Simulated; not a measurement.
AlSb (zinc blende, F-43m) under volume change, DFT-PBEsol with PAW potentials, scaled uniformly.

| V (Å³/atom) | E − E(relaxed) (meV/atom) | P (GPa) | gap on the k-mesh (eV) |
|---|---|---|---|
| 26.551 | ? | ? | ? |
| 27.427 | 19.7 | 3.82 | 1.03 |
| 28.302 | 4.7 | 1.75 | 1.09 |
| 29.177 | 0.0 | 0.00 | 1.15 |
| 30.053 | 4.2 | -1.49 | 1.19 |
| 30.928 | 15.9 | -2.76 | 1.03 |
| 31.803 | ? | ? | ? |

Task: Fill in the missing entries.

Result: 
- 26.551, E − E(relaxed) (meV/atom): 47.0
- 26.551, P (GPa): 6.24
- 26.551, gap on the k-mesh (eV): 0.96
- 31.803, E − E(relaxed) (meV/atom): 34.0
- 31.803, P (GPa): -3.83
- 31.803, gap on the k-mesh (eV): 0.83

Task: What does a third-order Birch–Murnaghan fit give for V₀, B₀ and B′?

Result: V₀ = 29.18 Å³/atom, B₀ = 53.7 GPa, B′ = 4.4.

Symmetry was held in the PBEsol relaxation. Spin–orbit coupling is left out wherever it is not named.

Potentials: the later of the program's two PAW sets.
